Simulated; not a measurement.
**How the vibrations of In₂O change with volume**

Level of theory: DFT LDA, scalar-relativistic, plane waves, PAW. Plane waves to 420 eV; Γ-centred k mesh 12×12×4; Fermi-Dirac smearing of 0.15 eV. No spin polarisation. Phonons by linear response, acoustic sum rule imposed.

The cell, relaxed at this level:
```cif
data_structure
_symmetry_space_group_name_H-M 'P-3m1'
_symmetry_Int_Tables_number 164
_cell_length_a 3.3082
_cell_length_b 3.3082
_cell_length_c 12.3300
_cell_angle_alpha 90.000
_cell_angle_beta 90.000
_cell_angle_gamma 120.000
_cell_volume 116.86
loop_
_atom_site_label
_atom_site_type_symbol
_atom_site_symmetry_multiplicity
_atom_site_Wyckoff_symbol
_atom_site_fract_x
_atom_site_fract_y
_atom_site_fract_z
_atom_site_occupancy
In1 In 2 c 0.00000 0.00000 0.38299 1
In2 In 2 d 0.66667 0.33333 0.11410 1
O1 O 2 d 0.66667 0.33333 0.30245 1
```

The cell was built by swapping an element in a database structure (itself possibly hypothetical) and relaxing; it need not be the stable form of this composition. In a metal, frequencies depend on the k mesh and the smearing, soft modes most. A semilocal functional can close a gap that the real compound has.

Cells at 0.98 and 1.02 times the equilibrium volume were relaxed in shape and atoms as far as symmetry leaves them free; γ = −d ln ν / d ln V, modes matched by rank.

Problem. Give the optical frequencies at Γ (cm⁻¹) at the three volumes and the mode Grüneisen parameters.

Solution.
| 0.98 V | V | 1.02 V | γ | degeneracy |
| --- | --- | --- | --- | --- |
| 25 | 25 | 25 | -0.37 | 2 |
| 39 | 40 | 40 | -0.61 | 2 |
| 47 | 48 | 49 | -0.81 | 2 |
| 93 | 89 | 85 | 2.18 | 1 |
| 125 | 119 | 113 | 2.39 | 1 |
| 150 | 143 | 137 | 2.29 | 1 |
| 349 | 337 | 326 | 1.72 | 1 |
| 358 | 348 | 339 | 1.36 | 1 |
| 365 | 363 | 360 | 0.30 | 2 |
| 367 | 365 | 362 | 0.34 | 2 |

Problem. What pressures hold the two strained cells, and what bulk modulus follows?

Solution. 1.16 GPa at 0.98 V and -1.04 GPa at 1.02 V, so B = −dP/d ln V ≈ 55 GPa.

Wall-clock times, where recorded: LDA fixed-volume relaxation (2 runs, 6 atoms), 26 to 40 s each; LDA cell relaxation (6 atoms), 35 s; LDA phonon run (3 runs), 2.4 to 2.5 min each. They ran on 2 threads of Intel Xeon 6975P-C (Granite Rapids). Launch command: `dft run input.yaml --threads 2 --pin off --max-ram 7168MiB --backend cpu --events-out ev --progress --plain --runs-dir out`. Each time covers all that its run computed. The hosts were shared, and the program was a development build.
